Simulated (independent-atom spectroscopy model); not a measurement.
Simulated: angle-resolved photoelectron peak ratio of a uniform film on a substrate, with effective attenuation lengths from TPP-2M inelastic mean free paths (nominal band gaps) corrected for elastic scattering by the single-scattering albedo, Dirac-Hartree-Slater cross sections, magic-angle geometry in the dipole approximation. Angles are from the surface normal. Film MgO (3.2 g/cm³) on SiO₂ (2.2 g/cm³), photon energy 1486.7 eV, peaks Mg 1s (film) and Si 2s (substrate).

Attenuation lengths: 0.570 nm for the film peak in the film, 2.83 nm for the substrate peak in the film and 3.46 nm in the substrate.

Question: The model is R = R∞·[1 − exp(−d/(L_f cos θ))]/exp(−d/(L_s cos θ)), with L_f and L_s the lengths of the film and substrate peaks in the film, and R∞ = 4.284 the ratio of the two bulk signals. How thick is the film?

```tsv
emission angle (°)	film/substrate ratio
0	23.4
10	24.0
20	26.1
30	30.4
40	39.3
45	47.2
50	60.1
55	82.6
```

Answer: d = 4.8 nm. At normal emission 1 − exp(−d/L_f) = 1.00 and exp(−d/L_s) = 0.183, which gives R ≈ 23.4.
